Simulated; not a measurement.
# How hard is it to compress?

A short materials screen. Bulk modulus and its pressure derivative give the pressure that a small compression needs; a soft, simple solid makes a sensitive pressure gauge, a stiff one a good anvil or seat.

The yardstick is MgO. Hydrostatic compression by 3 % of the volume (V₀/V = 1.0309), no change of phase.

### Data

Where the numbers come from: B₀, B₀′: PBE, Birch–Murnaghan fit of energy against volume; volume per atom: PBE, relaxed cell.

Working rules: linear estimate = B₀ × compression; P = (B₀/B₀′)[(V₀/V)^B₀′ − 1]; modulus under load = B₀ + B₀′P; relative pressure = P/P_ref.

```
crystal                     B₀ (GPa)  B₀′  V (Å³/atom)  linear estimate (GPa)  Murnaghan pressure (GPa)  modulus there (GPa)  pressure (relative)
--------------------------  --------  ---  -----------  ---------------------  ------------------------  -------------------  -------------------
CaB6 (Pm-3m)                     149  3.6        10.20                    4.5                     4.792                  166                 0.99
BN (P4₂/mmc, tP4)                274  3.7         6.71                    8.2                     8.826                  307                 1.83
MgO (rock salt), reference       149  4.1         9.62                    4.5                     4.829                  169                 1.00
ZrB (rock salt)                  160  3.9        14.74                    4.8                     5.170                  180                 1.07
Mg2Ge (anti-fluorite)           49.7  4.2        22.06                    1.5                     1.613                 56.5                 0.33
```

BN (P4₂/mmc, tP4) is a hypothetical PtS-type cell with boron in planar fourfold coordination, not the known cubic or hexagonal BN; its modulus says nothing about those. CaB6 and MgO were run on generated or typed cells, which have the structures named. Not checked to be the ambient phase: ZrB (rock salt). Spin–orbit coupling is left out unless named.

### Worked example

Arithmetic for ZrB (rock salt):

1. linear estimate: 160 × 3/100 = 4.8 GPa
2. P = (160/3.9) × (1.0309^3.9 − 1) = 5.170 GPa
3. modulus there: 160 + 3.9 × 5.170 = 180 GPa
4. relative pressure: 5.170/4.829 = 1.07

### Result

Ranking by relative pressure, highest first: BN (P4₂/mmc, tP4) (1.83 ± 0.18), ZrB (rock salt) (1.07 ± 0.11) ≈ MgO (1.00 ± 0.10) ≈ CaB6 (0.99 ± 0.099), Mg2Ge (0.33 ± 0.033). The ± follows from allowances picked for this note (B₀ 10 %, B₀′ 0.4), carried to first order and added in quadrature, each row's own inputs moving alone; ≈ joins neighbours closer than their two ± added in quadrature.

### Caveats

B₀′ is the least certain number of such a fit, often by half a unit. Other phases of a formula can lie lower in energy than the one shown, as they do for BN. Rows are perfect crystals in the structures named, stable or not; films, defects and interfaces will differ. Rows were sampled with a lean to familiar crystals, related or not, whatever their agreement with measurement; tables with many equal figures were not kept. Limits of the draw: no layered crystals, B₀′ of 2 to 8; no unfamiliar magnets, and cubic perovskites only if shown or known to be stable. As a rule kept out of such tables: 4f compounds, open-shell compounds run without a Hubbard term, cells found unstable in the tests at hand, cells close to a higher symmetry, and runs set to a pressure or over 12 % in volume from the crystal's fullest run.
